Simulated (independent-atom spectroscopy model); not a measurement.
# X-ray reflectivity of Cu / Si

Calculated: specular X-ray reflectivity by Parratt recursion with Névot-Croce roughness and Henke factors; no beam divergence or background; θ is the grazing angle of incidence, not 2θ. Photon energy 8047.8 eV; layers from the top.

```
layer  density (g/cm³)  thickness (nm)  roughness of its top (nm)
   Cu             7.72            1.73                       0.58
   Si             2.33       substrate                       0.58
```

(θ (°), log₁₀ R): (0.100, -0.01), (0.150, -0.02), (0.200, -0.03), (0.250, -0.61), (0.300, -0.98), (0.350, -1.22), (0.400, -1.41), (0.450, -1.57), (0.500, -1.71), (0.550, -1.83), (0.600, -1.95), (0.650, -2.06), (0.700, -2.17), (0.750, -2.27), (0.800, -2.38), (0.850, -2.48), (0.900, -2.58), (0.950, -2.67), (1.000, -2.77), (1.050, -2.87), (1.100, -2.97), (1.150, -3.07), (1.200, -3.18), (1.250, -3.28), (1.300, -3.39), (1.350, -3.49), (1.400, -3.60), (1.450, -3.71), (1.500, -3.83), (1.550, -3.95), (1.600, -4.07), (1.650, -4.19), (1.700, -4.32), (1.750, -4.45), (1.800, -4.59), (1.850, -4.72), (1.900, -4.87), (1.950, -5.02), (2.000, -5.18), (2.050, -5.34)

The reflectivity stays below one half from 0.25° on. Away from its ends the grid shows no minima deeper than 0.02 in log₁₀ R, and log₁₀ R is -5.3 at 2.05°.
